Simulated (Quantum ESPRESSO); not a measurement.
Field gradients of AlBO3 from the PAW reconstruction of the field gradient on a scalar-relativistic PBE ground state (a modified build of Quantum ESPRESSO, JTH datasets), 22.5 Ha, k-mesh 6×6×6 through Γ:

```xyz
10
Lattice="2.2302 1.2876 4.7270 -2.2302 1.2876 4.7270 0.0000 -2.5752 4.7270" Properties=species:S:1:pos:R:3 pbc="T T T"
Al     0.0000     0.0000     7.0905
Al     0.0000     0.0000     0.0000
B      0.0000     0.0000    10.6357
B      0.0000     0.0000     3.5452
O      0.6910     1.3784     5.9087
O     -0.6910    -1.3784     8.2722
O     -1.5392    -0.0907     5.9087
O      1.5392     0.0907     8.2722
O      0.8482    -1.2876     5.9087
O     -0.8482     1.2876     8.2722
```
The cell was made here from a computed Materials Project entry: strained by +2 % along the unique axis and by -1 % across it, atoms relaxed (PBE without dispersion, pw.x of Quantum ESPRESSO, symmetry kept). The parent is AlBO3 in R-3c; whether this form has been observed was not checked. Stability against distortions was not tested.

Vzz is the sum of three terms, each taken along its main axis: the smooth valence density, the ions (nucleus and frozen core) with the augmentation charges of all other spheres, and the all-electron minus smooth density in the atom's own sphere. The split hangs on the datasets.  Cores are frozen. Against all-electron runs on small test molecules, this scheme's |Vzz| missed by −7 % on Al, +19 % on B, −2 to +6 % on O.

```csv
site,smooth valence density,ions and other spheres,own sphere,Vzz (a.u.)
"Al (atoms 1, 2)",-0.041,0.024,___,___
"B (atoms 3, 4)",1.007,-0.809,___,___
"O (atoms 5, 6, 7, 8, 9, 10)",0.022,-0.225,___,___
```

### Question
Complete the blanks.

### Answer

- Al (atoms 1, 2), own sphere: -0.048
- Al (atoms 1, 2), Vzz (a.u.): -0.066
- B (atoms 3, 4), own sphere: 0.164
- B (atoms 3, 4), Vzz (a.u.): 0.363
- O (atoms 5, 6, 7, 8, 9, 10), own sphere: -0.657
- O (atoms 5, 6, 7, 8, 9, 10), Vzz (a.u.): -0.860
